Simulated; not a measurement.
Input file for the program:

Input:
```yaml
crystal:
  lattice:
    - [1.8014097087, 1.0400443802, 8.7598874155]
    - [-1.8014097087, 1.0400443802, 8.7598874155]
    - [0.0, -2.0800887605, 8.7598874155]
  atoms:
    - { symbol: Tb, position: [0.0, 0.0, 0.0] }
    - { symbol: Tb, position: [0.7780270551, 0.7780270551, 0.7780270551] }
    - { symbol: Tb, position: [0.2219729449, 0.2219729449, 0.2219729449] }
kpoints:
  mp_grid: { grid: [13, 13, 13] }
hamiltonian:
  xc: r2scan
  dispersion: d4
  pseudopotentials: { kind: paw }
magnetization: { spin_polarized: true }
scf:
  occupations: { method: gaussian, width: 0.1 }
relax:
  f_tol: 0.01
  max_steps: 60
  cell: { stress_tol: 0.008 }
output: { eigenvalues: true, populations: true }
```

Output (shortened):

```
basis.fft_grid_basis auto: the FFT boxes are laid along the combinations [[1, 0, -1], [0, 1, -1], [0, 0, 1]] of the cell's own vectors, 3.603, 3.603 and 9.003 …
Tb: projections on atomic orbitals take those of the free atom [Kr 4d10] 4f9 5s2 5p6 5d0 6s2, of charge +0.00 (hamiltonian.pseudopotentials.projection_atoms) …
Pseudopotential: Tb, paw, valence charge 19
Functional definition: r2SCAN
Crystal: 3 atoms, lattice volume = 98.472 Å³
Basis set: ecut = 500 eV, 2527 PW (Γ), FFT grids on a1−a3, a2−a3, a3, exchange–correlation on 108×108×288 points (64 copies of the dense FFT grid, shifted against one another)
Bands: 47, of which v1, the nominal top of the filled ones, is band 29 counted from 1 (28 counted from 0)
Symmetry: 12 space group operations
Space group: R-3m (ITA 166), of the structure as read, at distance tolerance 4.6e-5 Å
k-points: 231 of 2197
Mixer restart at iter 1: flushing history
spin=Collinear: Kerker preconditioning applied to the charge; magnetization (m = ρ↑ − ρ↓) channel mixes plain (no charge-response kernel on spin).
Mixer restart at iter 5: flushing history
Mixer restart at iter 16: flushing history
Mixer restart at iter 24: flushing history
Mixer restart at iter 25: flushing history
Mixer restart at iter 26: flushing history
Mixer restart at iter 29: flushing history
Mixer restart at iter 31: flushing history
Mixer restart at iter 32: flushing history
SCF 1 converged in 41 iterations: F = -29870.902415 eV  dr2 = 3.39e-8
relax step   1: F+E_penalty+E_count = -29870.90241466 eV  Δ(F+E_penalty+E_count) = +0.000e0 eV  max|allowed force component| = 1.115e-3 eV/Å  Δτ_max = 0.0000 Å  P = -0.003 GPa  Ω = 98.472 Å³  (41 SCF iters, dr2 threshold 1.00e-7 eV, accepted)
Crystal: 3 atoms, lattice volume = 98.464 Å³
Starting moments: … this step starts from the density that it was given
spin=Collinear: Kerker preconditioning applied to the charge; magnetization (m = ρ↑ − ρ↓) channel mixes plain (no charge-response kernel on spin).
SCF 2 converged in 11 iterations: F = -29870.902425 eV  dr2 = 7.20e-10
relax step   2: F+E_penalty+E_count = -29870.90242540 eV  Δ(F+E_penalty+E_count) = -1.074e-5 eV  max|allowed force component| = 2.221e-4 eV/Å  Δτ_max = 0.0003 Å  P = -0.001 GPa  Ω = 98.464 Å³  energy of the carried Pulay correction = +1.143e-6 eV  (11 SCF …
Crystal: 3 atoms, lattice volume = 98.464 Å³
spin=Collinear: Kerker preconditioning applied to the charge; magnetization (m = ρ↑ − ρ↓) channel mixes plain (no charge-response kernel on spin).
SCF 3 converged in 15 iterations: F = -29870.902423 eV  dr2 = 1.03e-13
relax step   3: F+E_penalty+E_count = -29870.90242332 eV  Δ(F+E_penalty+E_count) = +2.079e-6 eV  max|allowed force component| = 2.185e-4 eV/Å  Δτ_max = 0.0000 Å  P = -0.001 GPa  Ω = 98.464 Å³  stress off target by 6.66e-3 GPa  SCF on the basis re-selected at …
the relaxation's final electronic state is not compared with the one that a single-point calculation of its input finds at the relaxed geometry …
SCF converged after 15 iterations
Stability not checked (another_mixer)
Magnetization: 20.4027 μB (38.7013 up, 18.2987 down)
Absolute magnetization: 20.5196 μB (∫|ρ↑−ρ↓|, with the PAW one-centre terms)
Spin contamination: 0.1131 ħ² per cell (⟨S²⟩ above its minimum at these occupations)
Per-site moments (μB) at R_I (Å): [(6.549306196835477, 1.4805737284141602), (6.438381410695539, 1.4742557030423318), (6.438381410695543, 1.4742557030423318)]
Free energy (F): -29870.902423 eV
Harris-Foulkes:  -29870.902423 eV  (|F-HF|=7.28e-12)
Internal energy: -29870.884745 eV  (E = F + TS)
E sigma→0 (E₀):  -29870.893584 eV
Entropy (-TS):   -0.017678 eV (-5.893 meV/atom)
Fermi energy:    12.140306 eV
--- Per-component energies (eV) ---
  E_band       = -139.807140
  E_kinetic    = 1063.708828
  E_local      = -8557.860616  (includes V_loc(G=0)·N_el)
  E_nonlocal   = 1964.555496
  E_hartree    = 3431.952776
  E_xc         = -543.255397
  E_vxc        = -681.712538  (∫ρ·V_xc dr)
  E_paw        = -20197.360453  (= ΣΔE_a)
  E_vpaw       = -831.063885  (= ΣTr[D̂ρ^β])
  E_aug_tail   = -0.000005  (compensation charges beyond the density's cutoff)
  E_vtau       = 38.660062  (kinetic-family band-sum trace: ∫τ·v_τ [+ j·A + Jᵃ·Aᵃ] dr)
  E_ewald      = -7033.685845
  E_disp       = -0.196008  (pairwise vdW)
  E_core_change = 1.256478  (= ΣΔE_core)
  E_smearing   = -0.017678  (= −TS)
  E_closure    =  0.000000  (closes the sum)
  Σ components = -29870.902423   (vs F -29870.902423, Δ=0.00e0)
--- Forces (eV/Å), atoms counted from 1 ---
  atom   1  Tb     0.00000000     0.00000000     0.00000000
  atom   2  Tb     0.00000000     0.00000000     0.00021848
  atom   3  Tb     0.00000000     0.00000000    -0.00021848
  max |Σ_I F_I| component: 1.16e-18 eV/Å
--- Stress (GPa, compression-positive) ---
        0.001480       0.000000       0.000000
        0.000000       0.001480       0.000000
        0.000000       0.000000      -0.006657
  P = ⅓ Tr σ = -0.0012 GPa (-0.012 kbar)
--- Band table (eV; the first three rows and the last of 462) ---
  k-point 0 ↑: bands = ["-36.4198", "-36.3827", "-36.3505", "-12.4834", "-12.4517", "-12.0514", "-12.0514", "-12.0320", "-12.0320", "-11.9671", "-11.9671", "-11.9541", "6.2265", "6.2663", "6.3219", "6.3219", "6.3332", "6.3332", "6.3480", "6.3680", "6.3680", …
  k-point 1 ↑: bands = ["-36.4170", "-36.3810", "-36.3486", "-12.4839", "-12.4419", "-12.0773", "-12.0595", "-12.0551", "-12.0393", "-11.9978", "-11.9716", "-11.9590", "6.2392", "6.2692", "6.3212", "6.3239", "6.3317", "6.3342", "6.3515", "6.3644", "6.3664", …
  k-point 2 ↑: bands = ["-36.4092", "-36.3766", "-36.3435", "-12.4791", "-12.4277", "-12.1465", "-12.1168", "-12.0814", "-12.0779", "-12.0597", "-11.9845", "-11.9732", "6.2566", "6.2771", "6.3196", "6.3289", "6.3290", "6.3363", "6.3536", "6.3613", "6.3636", …
  k-point 230 ↓: bands = ["-33.0811", "-33.0528", "-32.9747", "-10.2694", "-9.7422", "-9.7116", "-9.6468", "-9.6271", "-9.5710", "-9.5624", "-9.5020", "-9.4837", "8.6241", "8.8077", "11.0345", "11.1101", "11.1238", "11.1989", "12.3219", "12.3855", "12.4030", …
--- Relaxed structure (2 steps of the walk, 2 accepted, 1 SCFs on fresh bases) ---
  F+E_penalty+E_count = -29870.90242332 eV   max|allowed force component| = 2.185e-4 eV/Å   (the final SCF, on the basis selected at the relaxed cell)
  cell:  # Å, volume = 98.4642 Å³
    - [1.8017885253003876, 1.0402630900883005, 8.755487052180566]
    - [-1.8017885253003876, 1.0402630900883005, 8.755487052180566]
    - [0.0, -2.0805261802265735, 8.755487052174628]
  atoms:
    - { symbol: Tb, position: [0.0, 0.0, 0.0] }
    - { symbol: Tb, position: [0.7780165704165527, 0.7780165704165527, 0.7780165704165527] }
    - { symbol: Tb, position: [0.22198342958344722, 0.22198342958344722, 0.2219834295834472] }
--- Löwdin populations: 3 sites ---
  site symbol       q [e]    m [muB]
     0     Tb     18.8913     6.8487
     1     Tb     18.9441     6.6892
     2     Tb     18.9441     6.6892
  spilling = 0.003866 (of n_electrons = 57.000000)
```

Cost: about 23 core-minutes (a rough figure) on shared cores.

The workflow started from a Materials Project entry (that database holds measured and hypothetical structures alike); the Crystallography Open Database copy checked does not list it. It is not the phase usual at ambient conditions (space group No. 194). Symmetry was held in the r²SCAN+D4 relaxation; its stability against distortions is not shown here. The run started spin-polarised (its starting site moments are left out of the input above) and ended ferromagnetic, the only order run, not a proven ground state. Caveat: open 4f shells can settle in a state that is not the lowest. No Hubbard U is applied. The pairwise dispersion correction was not fitted to metals. Scalar-relativistic: spin–orbit coupling is off unless named, which matters more the heavier the elements.

Potentials: the later of the program's two PAW sets.

The program is a plane-wave DFT code.
